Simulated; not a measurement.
Input file for the program:

Input:
```yaml
crystal:
  lattice:
    - [7.6745510757, 0.0, 0.0]
    - [0.0, 3.4466642421, 0.0]
    - [0.0, 0.0, 5.4185448808]
  atoms:
    - { symbol: Zr, position: [0.830689445, 0.25, 0.144530327] }
    - { symbol: Zr, position: [0.169310555, 0.75, 0.855469673] }
    - { symbol: Zr, position: [0.669310555, 0.75, 0.644530327] }
    - { symbol: Zr, position: [0.330689445, 0.25, 0.355469673] }
    - { symbol: O, position: [0.1099379811, 0.25, 0.1080972392] }
    - { symbol: O, position: [0.8900620189, 0.75, 0.8919027608] }
    - { symbol: O, position: [0.3900620189, 0.75, 0.6080972392] }
    - { symbol: O, position: [0.6099379811, 0.25, 0.3919027608] }
    - { symbol: O, position: [0.3564361868, 0.75, 0.12992177] }
    - { symbol: O, position: [0.6435638132, 0.25, 0.87007823] }
    - { symbol: O, position: [0.1435638132, 0.25, 0.62992177] }
    - { symbol: O, position: [0.8564361868, 0.75, 0.37007823] }
kpoints:
  mp_grid: { grid: [4, 8, 5] }
  band_path:
    path:
      - [[0.0, 0.0, 0.0], [0.5, 0.0, 0.0], [0.5, 0.5, 0.0], [0.0, 0.5, 0.0], [0.0, 0.0, 0.0], [0.0, 0.0, 0.5], [0.5, 0.0, 0.5], [0.5, 0.5, 0.5], [0.0, 0.5, 0.5], [0.0, 0.0, 0.5]]  # Γ-X-S-Y-Γ-Z-U-R-T-Z
      - [[0.5, 0.0, 0.0], [0.5, 0.0, 0.5]]  # X-U
      - [[0.0, 0.5, 0.0], [0.0, 0.5, 0.5]]  # Y-T
      - [[0.5, 0.5, 0.0], [0.5, 0.5, 0.5]]  # S-R
      - [VBM, CBM]
    npoints: 9
hamiltonian:
  xc: r2scan
  pseudopotentials: { kind: paw }
scf:
  n_extra_bands: 24
  convergence: { dr2_threshold: 0.0000000001 }
  occupations: { method: fixed }
checkpoint: { write: static.run }
output:
  forces: true
  stress: true
  eigenvalues: true
  cutoff_correction: 700 eV
  dos:
    e_range: [-15.0, 12.0]
    de: 0.05
    nscf_kmesh: { grid: [6, 12, 8] }
    projected: { site_lists: { cell: [O, Zr] } }
```

Output (shortened):

```
Pseudopotential: Zr, paw, valence charge 12
Pseudopotential: O, paw, valence charge 6
Functional definition: r2SCAN
Crystal: 12 atoms, lattice volume = 143.329 Å³
Basis set: ecut = 500 eV, 3609 PW (Γ), exchange–correlation on 240×108×160 points (64 copies of the dense FFT grid, shifted against one another)
Bands: 72, of which v1, the nominal top of the filled ones, is band 48 counted from 1 (47 counted from 0)
Symmetry: 8 space group operations
Space group: Pnma (ITA 62), of the structure as read, at distance tolerance 5.2e-5 Å
k-points: 45 of 160
SCF iter   1: F=—  HF=-21352.347206 eV  |F-HF|=—  |Δ(HF+E_count)|=         —  Δρ=1.41e-2  dr2=3.44e-1  dr2_τ=7.40e-1  ethr=1.77e-3  ⟨swp⟩=5.0  Hψ=10878  notcnv=0  defer=941
preconditioner: auto → Resta (q_TF=auto, 2.552 Å⁻¹)
SCF iter   2: F=—  HF=-21352.587973 eV  |F-HF|=—  |Δ(HF+E_count)|=   2.41e-1  Δρ=6.59e-3  dr2=2.43e-2  dr2_τ=1.44e-2  ethr=3.59e-4  ⟨swp⟩=2.0  Hψ=5269  notcnv=0  defer=951
SCF iter   3: F=—  HF=-21352.588227 eV  |F-HF|=—  |Δ(HF+E_count)|=   2.55e-4  Δρ=2.83e-3  dr2=6.09e-3  dr2_τ=8.05e-4  ethr=2.53e-5  ⟨swp⟩=2.2  Hψ=4717  notcnv=0  defer=983
SCF iter   4: F=—  HF=-21352.588596 eV  |F-HF|=—  |Δ(HF+E_count)|=   3.69e-4  Δρ=6.60e-4  dr2=4.09e-4  dr2_τ=8.96e-5  ethr=6.34e-6  ⟨swp⟩=2.0  Hψ=4357  notcnv=0  defer=983
SCF iter   5: F=—  HF=-21352.588591 eV  |F-HF|=—  |Δ(HF+E_count)|=   5.33e-6  Δρ=2.20e-4  dr2=4.76e-5  dr2_τ=1.01e-5  ethr=4.26e-7  ⟨swp⟩=2.0  Hψ=3906  notcnv=0  defer=781
SCF iter   6: F=—  HF=-21352.588606 eV  |F-HF|=—  |Δ(HF+E_count)|=   1.45e-5  Δρ=5.51e-5  dr2=3.96e-6  dr2_τ=3.32e-7  ethr=4.96e-8  ⟨swp⟩=2.0  Hψ=3614  notcnv=0  defer=752
SCF iter   7: F=—  HF=-21352.588604 eV  |F-HF|=—  |Δ(HF+E_count)|=   1.31e-6  Δρ=1.67e-5  dr2=4.12e-7  dr2_τ=2.90e-8  ethr=4.12e-9  ⟨swp⟩=2.1  Hψ=4354  notcnv=0  defer=752
SCF iter   8: F=—  HF=-21352.588604 eV  |F-HF|=—  |Δ(HF+E_count)|=   3.82e-8  Δρ=3.60e-6  dr2=1.81e-8  dr2_τ=6.08e-10  ethr=4.30e-10  ⟨swp⟩=2.0  Hψ=3560  notcnv=0  defer=752
SCF iter  10: F=-21352.588604 eV  HF=-21352.588604 eV  |F-HF|=3.64e-12  |Δ(HF+E_count)|=  6.18e-11  Δρ=4.44e-8  dr2=1.29e-12  dr2_τ=4.11e-13  ethr=1.00e-12  ⟨swp⟩=11.2  Hψ=16605  notcnv=0
SCF 1 converged in 10 iterations: F = -21352.588604 eV  dr2 = 1.29e-12
NSCF: frozen V_eff on 64 k-points
NSCF: frozen V_eff on 64 k-points
NSCF: frozen V_eff on 64 k-points
NSCF: frozen V_eff on 64 k-points
NSCF: frozen V_eff on 51 k-points
NSCF: frozen V_eff on 7 k-points
NSCF: frozen V_eff on 35 k-points
NSCF: frozen V_eff on 15 k-points
NSCF: frozen V_eff on 11 k-points
NSCF: frozen V_eff on 3 k-points
NSCF: frozen V_eff on 11 k-points
NSCF: frozen V_eff on 11 k-points
NSCF: frozen V_eff on 3 k-points
NSCF: frozen V_eff on 122 k-points
NSCF: frozen V_eff on 140 k-points
SCF converged after 10 iterations
Free energy (F): -21352.588604 eV
Harris-Foulkes:  -21352.588604 eV  (|F-HF|=3.64e-12)
Internal energy: -21352.588604 eV  (E = F + TS)
E sigma→0 (E₀):  -21352.588604 eV
Estimated correction to a cutoff of 700 eV: -0.049706 eV
Fermi energy:    9.697273 eV
--- Per-component energies (eV) ---
  E_band       = -471.882499
  E_kinetic    = 2755.439585
  E_local      = -5286.004203  (includes V_loc(G=0)·N_el)
  E_nonlocal   = 678.381549
  E_hartree    = 1795.969006
  E_xc         = -1221.278428
  E_vxc        = -1704.612838  (∫ρ·V_xc dr)
  E_paw        = -13158.206583  (= ΣΔE_a)
  E_vpaw       = -611.123534  (= ΣTr[D̂ρ^β])
  E_aug_tail   = 0.008089  (compensation charges beyond the density's cutoff)
  E_vtau       = 104.090825  (kinetic-family band-sum trace: ∫τ·v_τ [+ j·A + Jᵃ·Aᵃ] dr)
  E_ewald      = -6915.983127
  E_core_change = -0.914494  (= ΣΔE_core)
  E_smearing   =  0.000000  (= −TS)
  E_closure    = 0.000000  (closes the sum)
  Σ components = -21352.588604   (vs F -21352.588604, Δ=0.00e0)
  [band-id]    e_kinetic+e_local+e_nonlocal+2·e_hartree+e_vxc+e_vpaw+e_augmentation_tail+e_vtau = -471.882514   (vs E_band -471.882499, Δ=-1.44e-5)
--- Forces (eV/Å), atoms counted from 1 ---
  atom   1  Zr     0.00072228     0.00000000    -0.00492436
  atom   2  Zr    -0.00072228     0.00000000     0.00492436
  atom   3  Zr    -0.00072228     0.00000000    -0.00492436
  atom   4  Zr     0.00072228     0.00000000     0.00492436
  atom   5  O     -0.00790272     0.00000000    -0.00546021
  atom   6  O      0.00790272     0.00000000     0.00546021
  atom   7  O      0.00790272     0.00000000    -0.00546021
  atom   8  O     -0.00790272     0.00000000     0.00546021
  atom   9  O      0.00103504     0.00000000    -0.00186480
  atom  10  O     -0.00103504     0.00000000     0.00186480
  atom  11  O     -0.00103504     0.00000000    -0.00186480
  atom  12  O      0.00103504     0.00000000     0.00186480
  max |Σ_I F_I| component: 8.67e-19 eV/Å
--- Stress (GPa, compression-positive) ---
        0.025690       0.000000       0.000000
        0.000000      -0.015748       0.000000
        0.000000       0.000000      -0.022797
  P = ⅓ Tr σ = -0.0043 GPa (-0.043 kbar)
--- Band table (eV; the first three rows and the last of 45) ---
  k-point 0: bands = ["-39.1632", "-39.1357", "-39.0995", "-39.0815", "-17.1573", "-17.0910", "-16.8172", "-16.6229", "-16.6133", "-16.4345", "-16.3800", "-16.3772", "-16.3216", "-16.2935", "-16.2830", "-16.2473", "-8.6983", "-7.8667", "-7.6272", "-7.2301", …
  k-point 1: bands = ["-39.1572", "-39.1305", "-39.1057", "-39.0866", "-17.1412", "-17.0261", "-16.7669", "-16.7609", "-16.5487", "-16.4212", "-16.3926", "-16.3723", "-16.3651", "-16.3071", "-16.2951", "-16.2600", "-8.5601", "-7.8402", "-7.6581", "-7.3364", …
  k-point 2: bands = ["-39.1414", "-39.1217", "-39.1169", "-39.1001", "-17.0672", "-16.9324", "-16.8643", "-16.6626", "-16.6271", "-16.4903", "-16.3861", "-16.3549", "-16.3425", "-16.3334", "-16.3329", "-16.2928", "-8.2056", "-7.8177", "-7.7518", "-7.5898", …
  k-point 44: bands = ["-39.0927", "-39.0927", "-39.0927", "-39.0927", "-17.0828", "-17.0828", "-17.0828", "-17.0828", "-16.5577", "-16.5577", "-16.5577", "-16.5577", "-16.3999", "-16.3999", "-16.3999", "-16.3999", "-7.6103", "-7.6103", "-7.6103", "-7.6103", …
```

Cost: very roughly 7 core-minutes on shared cores.

The first step of the workflow began from a Materials Project structure, measured or hypothetical; the Crystallography Open Database copy checked does not list it. It is not the phase usual at ambient conditions (space group No. 14). Symmetry was held in the r²SCAN relaxation; whether a distortion lowers the energy is not shown. The run is not spin-polarised. Spin–orbit coupling is left out wherever it is not named.

Potentials: the later of the program's two PAW sets.

The program is a plane-wave DFT code.
